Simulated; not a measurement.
All numbers below come from DFT PBE, scalar-relativistic, plane waves, PAW. All cells share a 420 eV cutoff and Γ-centred k meshes spaced at most about 0.3 Å⁻¹ (about 0.25 or finer for metals, 2π included). No spin polarisation.

These are static total energies at zero pressure.

Question: Order these relaxed structures of Zn₂SnN₂ by energy, lowest first, with the energy over the lowest of them.
A.

Space group P-6m2 (No. 187). a = 3.376 Å, b = 3.376 Å, c = 8.372 Å, α = 90.00°, β = 90.00°, γ = 120.00°
```
atom  site  symmetry       x       y       z
  Zn    2h       3m. 0.3333  0.6667  0.2964
  Sn    1a      -6m2  0.0000  0.0000  0.0000
   N    2g       3m. 0.0000  0.0000  0.2625
```

B.

Space group P-6m2 (No. 187). a = 3.262 Å, b = 3.262 Å, c = 7.962 Å, α = 90.00°, β = 90.00°, γ = 120.00°
| atom | site | symmetry | x | y | z |
| --- | --- | --- | --- | --- | --- |
| Zn | 2i | 3m. | 0.6667 | 0.3333 | 0.2923 |
| Sn | 1a | -6m2 | 0.0000 | 0.0000 | 0.0000 |
| N | 2h | 3m. | 0.3333 | 0.6667 | 0.5820 |

C.

Space group I4/mmm (No. 139). a = 3.565 Å, b = 3.565 Å, c = 11.137 Å, α = 90.00°, β = 90.00°, γ = 90.00°
```json
{"atom": "Zn", "site": "4d", "symmetry": "-4m2", "x": "0.0000", "y": "0.5000", "z": "0.2500"}
{"atom": "Sn", "site": "2a", "symmetry": "4/mmm", "x": "0.0000", "y": "0.0000", "z": "0.0000"}
{"atom": "N", "site": "4e", "symmetry": "4mm", "x": "0.0000", "y": "0.0000", "z": "0.3533"}
```

D.

Space group P6/mmm (No. 191). a = 5.182 Å, b = 5.182 Å, c = 3.555 Å, α = 90.00°, β = 90.00°, γ = 120.00°
```
atom  site  symmetry       x       y       z
  Zn    2c      -6m2  0.3333  0.6667  0.0000
  Sn    1b     6/mmm  0.0000  0.0000  0.5000
   N    2d      -6m2  0.3333  0.6667  0.5000
```

Answer: B (0 meV/atom), A (10 meV/atom), C (287 meV/atom), D (487 meV/atom). Forms: B P-6m2; A P-6m2; C ThCr2Si2 type, I4/mmm; D P6/mmm. Counting N atoms around Sn and Zn (those within 1.25 times the shortest such distance or 1.15 times the sum of covalent radii; the shortest distance is added where it exceeds 1.18 times the sum of covalent radii): B has Zn 3, Sn 6 from 3.8 Å; A has Zn 3, Sn 2; C has Zn 4, Sn 8 from 3.0 Å; D has Zn 2, Sn 6 from 3.0 Å. B holds N–N pairs (shortest 1.31 Å) (bonds between like non-metal atoms; other contacts aren't counted). All come from invented guesses. The lowest form computed isn't among them: it has space group P3m1 (No. 156), 17.0 Å³/atom and lies 138 meV/atom below the best shown. Even the lowest of the cells shown lies +0.34 eV/atom against the elements.

For metals, differences of a few meV/atom aren't resolved. Weakly bound directions are ill-defined at this level, which has no dispersion term (P-6m2 at 16.5 Å³/atom), and this can change margins and order among such cells. Cells relaxed within their symmetry can be saddle points. Some structure types and database cells were kept out of the candidates from the start, so a known form may be missing.
